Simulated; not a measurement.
A sheet of Ge₄H (diamond (111) sheet of 4 bilayers, P-3m1 in the vacuum cell, 10 atoms) under equal strain ε along x and y, atoms relaxed, DFT-PBE with PAW potentials. Strained cells keep size and symmetry, so buckling is not allowed; words on stability below refer to the unstrained layer.

```
ε (%)  tension xx (N/m)
-----  ----------------
-4               -10.07
-2                    ?
0                  0.00
2                  3.71
4                  6.60
```

Question: Fit the shown tensions and predict the withheld one.

Answer: A parabola gives σ = -0.01 + 208.3ε + (-1079)ε² N/m, whose slope estimates C11 + C12. At ε = -0.02 that is -4.61 N/m. The run itself gave -4.58 N/m.

The layer was typed in or built on a layer type; whether it exists free-standing was not checked. The cell was relaxed with PBE under the symmetry of its start; its stability against distortions is not shown here.

Potentials: the later of the program's two PAW sets.
